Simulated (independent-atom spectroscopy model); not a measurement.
Angle-resolved photoemission from 0.52 nm LiF on SiC

Calculated: angle-resolved photoelectron peak ratio of a uniform film on a substrate, with effective attenuation lengths from TPP-2M inelastic mean free paths (nominal band gaps) corrected for elastic scattering by the single-scattering albedo, Dirac-Hartree-Slater cross sections, magic-angle geometry in the dipole approximation. Angles are from the surface normal. Film LiF (2.4 g/cm³) on SiC (3.21 g/cm³), photon energy 1486.7 eV, peaks F 1s (film) and C 1s (substrate).

Attenuation lengths: 3.05 nm for the film peak in the film, 4.30 nm for the substrate peak in the film and 2.32 nm in the substrate.

The ratio is R = R∞·[1 − exp(−d/(L_f cos θ))]/exp(−d/(L_s cos θ)), with L_f and L_s the first two lengths and R∞ = 6.780 the ratio of the bulk signals, which holds the third.

```
emission angle (°)  film/substrate ratio
                 0                  1.20
                10                  1.22
                20                  1.28
                30                  1.39
                40                  1.59
                45                  1.73
                50                  1.91
                55                  2.15
```
